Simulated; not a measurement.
Fe3C:
```
CELL_PARAMETERS angstrom
      4.57142     0.00000     0.00000
     -2.28571     3.95897     0.00000
      0.00000     0.00000     4.24136
ATOMIC_POSITIONS crystal
  Fe 0.00000 0.68043 0.50000
  Fe 0.31957 0.00000 0.00000
  Fe 0.31957 0.31957 0.50000
  Fe 0.00000 0.31957 0.00000
  Fe 0.68043 0.00000 0.50000
  Fe 0.68043 0.68043 0.00000
  C  0.66667 0.33333 0.75000
  C  0.33333 0.66667 0.25000
```
The run started spin-polarised and ended ferromagnetic.

Relaxed with PBEsol. Special points in fractions of this cell's reciprocal vectors: Γ (0.000, 0.000, 0.000); M (0.500, 0.000, 0.000); K (0.333, 0.333, 0.000); A (0.000, 0.000, 0.500); L (0.500, 0.000, 0.500); H (0.333, 0.333, 0.500).

Problem. List the band energies nearest the Fermi level at these points for PBEsol (plane waves, PAW).

Solution. In eV from the Fermi level; about four levels below and three above (degenerate sets whole), none deeper than 8.9 eV; points with the same levels are listed once.

```tsv
k	below	above
Γ ↑	-1.04 -0.90 -0.68 -0.68	0.45 0.45 1.75
M ↑	-0.88 -0.86 -0.63 -0.55	0.21 0.55 0.72
K ↑	-0.87 -0.67 -0.67 -0.65	1.16 1.25 1.25
A ↑	-0.98 -0.98 -0.95 -0.95	0.24 0.24 2.28 2.28
L ↑	-0.50 -0.50 -0.30 -0.30	2.66 2.66 4.52 4.52
H ↑	-0.55 -0.55 -0.26 -0.26	3.22 3.22 4.59 4.59
Γ ↓	-0.73 -0.73 -0.20 -0.20	0.19 0.19 0.81
M ↓	-1.42 -0.81 -0.80 -0.72	0.04 0.05 0.19
K ↓	-1.53 -0.82 -0.75 -0.75	0.40 0.40 0.43
A ↓	-1.32 -1.32 -0.95 -0.95	0.09 0.09 0.62 0.62
L ↓	-0.27 -0.27 -0.12 -0.12	0.33 0.33 0.85 0.85
H ↓	-0.34 -0.34 -0.03 -0.03	0.60 0.60 0.64 0.64
```

Space group P6_322. The first step of the workflow began from a Materials Project structure, measured or hypothetical; the Crystallography Open Database copy checked does not list it. COD files the formula under space group No. 62, so this cell is another polymorph or a model. Whether it is the stable phase at ambient conditions was not checked. Symmetry was held in the PBEsol relaxation; its stability against distortions is not shown here. Magnetic state: ferromagnetic, chosen from 5 collinear starts compared on coarse meshes (ties went to the first, and starts can fall back to one state), not a proven ground state.

Potentials: the later of the program's two PAW sets.
